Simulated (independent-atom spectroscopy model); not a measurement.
# Ho₃Ga₈Ag₃: ion backscattering

Material: Ho₃Ga₈Ag₃, density 8.526 g/cm³ (from a DFT-relaxed cell). Calculated for a thin film: kinematic factor at the mean atomic weight, Rutherford cross section in the laboratory frame with L'Ecuyer screening, area = atoms × cross section. Energy loss, isotope splitting and nuclear resonances are left out, resolution is ideal, and atoms about as light as the ion give no peak.

Conditions: 2 MeV ⁴He ions, scattering angle 120°.

```tsv
energy (keV)	assignment	relative intensity	kinematic factor	cross section (b/sr)
1683	Ga	57.4	0.8416	2.19
1789	Ag	49.4	0.8946	5.04
1860	Ho	100.0	0.9298	10.2
```
